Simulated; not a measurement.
Input, command and steps of a relaxation.

```yaml
crystal:
  lattice:
    - [-4.4935, 4.4935, 4.62]
    - [4.4935, -4.4935, 4.62]
    - [4.4935, 4.4935, -4.62]
  atoms:
    - { symbol: Cs, position: [0.75, 0.25, 0.5] }
    - { symbol: Cs, position: [0.25, 0.75, 0.5] }
    - { symbol: Pd, position: [0.0, 0.0, 0.0] }
    - { symbol: I, position: [0.79379, 0.79379, 0.58758] }
    - { symbol: I, position: [0.79379, 0.20621, 0.0] }
    - { symbol: I, position: [0.20621, 0.20621, 0.41242] }
    - { symbol: I, position: [0.20621, 0.79379, 0.0] }
    - { symbol: I, position: [0.65006, 0.65006, 0.0] }
    - { symbol: I, position: [0.34994, 0.34994, 0.0] }
basis:
  ecutwfc: 420
kpoints:
  mp_grid: { grid: [4, 4, 4] }
hamiltonian:
  xc: pbe
scf:
  occupations: { method: gaussian, width: 0.1 }
  lower_state_search: "off"
output:
  forces: true
  stress: true
  eigenvalues: true
relax:
  adjacent_minimum: "off"
  f_tol: 0.04
  max_steps: 70
  cell: { stress_tol: 0.4 }
```

```bash
dft run input.yaml --threads 1 --pin off --max-ram 2560MiB --backend cpu --events-out ev --progress --plain --runs-dir out
```

The calculation used an electronic-structure code, DFT PBE, scalar-relativistic, plane waves, PAW.

Of 3 frames 3 are shown, positions in Å and forces in eV/Å; the SCF threshold varies from step to step. Steps run on the plane waves of an earlier cell, with a Pulay correction in the pressure. The basis is chosen afresh for the last frame, the zero of the energies, and at times for earlier ones too; energy and pressure can step there, also at an unchanged geometry. Where two frames share a geometry here, they differ by under 2 meV/atom and 0.3 GPa.

```xyz
9
Lattice="-4.4935 4.4935 4.6200 4.4935 -4.4935 4.6200 4.4935 4.4935 -4.6200" Properties=species:S:1:pos:R:3:forces:R:3 pbc="T T T" step=1 free_energy_over_end_meV_per_atom=10.39 pressure_GPa=1.37
Cs    0.0000    4.4935    2.3100    0.0000    0.0000    0.0000
Cs    4.4935    0.0000    2.3100    0.0000    0.0000    0.0000
Pd    0.0000    0.0000    0.0000    0.0000    0.0000    0.0000
I     2.6403    2.6403    4.6200   -0.1798   -0.1798    0.0000
I    -2.6403    2.6403    4.6200    0.1798   -0.1798    0.0000
I     1.8532    1.8532    0.0000    0.1798    0.1798    0.0000
I     2.6403   -2.6403    4.6200   -0.1798    0.1798    0.0000
I     0.0000    0.0000    6.0066    0.0000    0.0000    0.5607
I     0.0000    0.0000    3.2334    0.0000    0.0000   -0.5607
9
Lattice="-4.5567 4.5567 4.6714 4.5567 -4.5567 4.6714 4.5567 4.5567 -4.6714" Properties=species:S:1:pos:R:3:forces:R:3 pbc="T T T" step=2 free_energy_over_end_meV_per_atom=0.13 pressure_GPa=0.22
Cs    0.0000    4.5567    2.3357    0.0000    0.0000    0.0000
Cs    4.5567    0.0000    2.3357    0.0000    0.0000    0.0000
Pd    0.0000    0.0000    0.0000    0.0000    0.0000    0.0000
I     2.6751    2.6751    4.6714    0.0213    0.0213    0.0000
I    -2.6751    2.6751    4.6714   -0.0213    0.0213    0.0000
I     1.8816    1.8816    0.0000   -0.0213   -0.0213    0.0000
I     2.6751   -2.6751    4.6714    0.0213   -0.0213    0.0000
I     0.0000    0.0000    6.1124    0.0000    0.0000    0.0154
I     0.0000    0.0000    3.2304    0.0000    0.0000   -0.0154
9
Lattice="-4.5567 4.5567 4.6714 4.5567 -4.5567 4.6714 4.5567 4.5567 -4.6714" Properties=species:S:1:pos:R:3:forces:R:3 pbc="T T T" step=3 free_energy_over_end_meV_per_atom=0.00 pressure_GPa=0.22
Cs    0.0000    4.5567    2.3357    0.0000    0.0000    0.0000
Cs    4.5567    0.0000    2.3357    0.0000    0.0000    0.0000
Pd    0.0000    0.0000    0.0000    0.0000    0.0000    0.0000
I     2.6751    2.6751    4.6714    0.0213    0.0213    0.0000
I    -2.6751    2.6751    4.6714   -0.0213    0.0213    0.0000
I     1.8816    1.8816    0.0000   -0.0213   -0.0213    0.0000
I     2.6751   -2.6751    4.6714    0.0213   -0.0213    0.0000
I     0.0000    0.0000    6.1124    0.0000    0.0000    0.0153
I     0.0000    0.0000    3.2304    0.0000    0.0000   -0.0153
```

The run took 91 s on 1 thread of Oxide Virtual Turin-like Processor (Zen 5) (shared host), peak memory 0.83 GiB.

The k mesh is coarse.